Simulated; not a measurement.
Given:

TiO₂:
```cif
data_O8Ti4
_chemical_formula_sum 'Ti4 O8'
_space_group_name_H-M_alt 'I41/amd :1'
_space_group_IT_number 141
_space_group_name_Hall 'I 4bw 2bw -1bw'
_cell_length_a 3.76977
_cell_length_b 3.76977
_cell_length_c 9.55182
_cell_angle_alpha 90.000
_cell_angle_beta 90.000
_cell_angle_gamma 90.000
loop_
_atom_site_label
_atom_site_type_symbol
_atom_site_symmetry_multiplicity
_atom_site_Wyckoff_symbol
_atom_site_fract_x
_atom_site_fract_y
_atom_site_fract_z
_atom_site_occupancy
Ti1 Ti 4 b 0.00000 0.00000 0.50000 1
O1 O 8 e 0.00000 0.00000 0.29247 1
```
(The calculation used a cell of 6 atoms; values per cell refer to that cell.)

This is the PBEsol-relaxed structure.

**Question.** All from DFT-PBEsol with PAW potentials, unless another level is named. Give the electronic dielectric constant ε∞ (DFPT).

**Answer.** 6.85 (xx = yy), 6.28 (zz).

**Question.** Give the Born charges (a third of the trace).

**Answer.** Ti +6.27, O -3.14 e.

Space group I4_1/amd (anatase). Symmetry was held in the PBEsol relaxation. No spin polarisation was allowed.

Potentials: the later of the program's two PAW sets.
